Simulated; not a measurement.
ScPt$_{3}$ (Cu3Au type), relaxed and computed with several functionals (plane waves, PAW).

```
functional       a (Å)  ΔH_f (eV/atom)
----------  ----------  --------------
LDA              3.922           -1.10
r²SCAN           3.977           -1.13
PBEsol      (withheld)      (withheld)
```

Question: Fill in the missing entries.

Answer: 
- PBEsol, a (Å): 3.951
- PBEsol, ΔH_f (eV/atom): -1.07

Standing as an ambient phase not checked: ScPt3, Cu3Au type. All cells were relaxed under the symmetry of their starts (and spin orders); stability against distortions was not tested throughout. Rows with no word on spin ran without spin polarisation. Spin–orbit coupling is left out wherever it is not named.

Potentials: the later of the program's two PAW sets.

The program is a plane-wave DFT code.

Formation energies count from the lowest solids of the elements computed at the same level, not from gases.
